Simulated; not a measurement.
hypothetical BiWN₃ (space group R3c)

```xyz
10
Lattice="2.8417 1.6406 4.7860 -2.8417 1.6406 4.7860 0.0000 -3.2813 4.7860" Properties=species:S:1:pos:R:3 pbc="T T T"
W      0.0000     0.0000    10.6049
W      0.0000     0.0000     3.4259
Bi     0.0000     0.0000     7.2833
Bi     0.0000     0.0000     0.1043
N     -0.3562    -1.6170     9.0318
N      1.5785     0.5000     9.0318
N     -1.2223     1.1170     9.0318
N     -2.4854     0.0236     6.6388
N      1.2223    -2.1643     6.6388
N      1.2632     2.1407     6.6388
```

The slice is a (1 -1 0 2) plane (indices of the conventional cell) through the point (0.958, 0.402, 0.527) (fractional), spanned by u = [1 0 -1] and v = [010] in vectors of this cell: u (5.68 Å) and v (5.80 Å, at 90° to u). It covers one period; positions are fractions (u, v).

The numbers are results of PBE (plane waves to 420 eV, PAW, scalar-relativistic), not measurements. k mesh 7×7×7. Inside the PAW spheres the values are not all-electron values, and peaks at nuclei hang on which shells count as valence. BiWN3 is run without spin polarisation. BiWN3 was placed on the given prototype; in this space group it isn't among the measured cells at hand, so it is a hypothetical phase, unless it forms under other conditions. BiWN3 was relaxed with its symmetry unable to fall. Spin-orbit coupling is left out, though Bi and W are heavy.

**Question.** What is the valence density on the shortest W–N line in this plane (1.89 Å), at its minimum between the atoms?

**Answer.** 1.26 e/Å³.

**Question.** Predict the map of the valence electron density on the slice.

**Answer.** 
```
|9988776677888877666666554422111122446688|
|7777667799999999775544332211001122335566|
|5555557799999999885533221100000011223344|
|3333447799999999885533221100000000111122|
|2222336688999999774433222211000000000011|
|2233444466777766554444444433221100000011|
|4455555544444444444455665544332211111133|
|6677776655333333445566777766443322223344|
|8888887755332222335577777766554433334466|
|8899998866332222334466777766555555555577|
|8899887755331111223355556666778888776677|
|7777776644221100112233445577999999998866|
|5555554422110000001122334477999999998866|
|4433332211000000001111224477999999998855|
|3322111100000000112222334466889999997744|
|3322221100000011223344444444667777665544|
|5544332211111122445566665544444444444455|
|7766553322222244556677776644332233446677|
|9988775533333344667788776644222233557788|
|9999776655555555667777665533221133557799|
```
Scale: ten equal steps from -1.30 (start of '0') to 0.73 (end of '9'), in the order '0123456789'. Values: log₁₀ of the valence density in e/Å³. The map has 20 points along u (two characters each, u = 0 at the left) and 20 along v (v = 0 in the bottom row). The scale is logarithmic, as a density can span decades between atoms and voids.
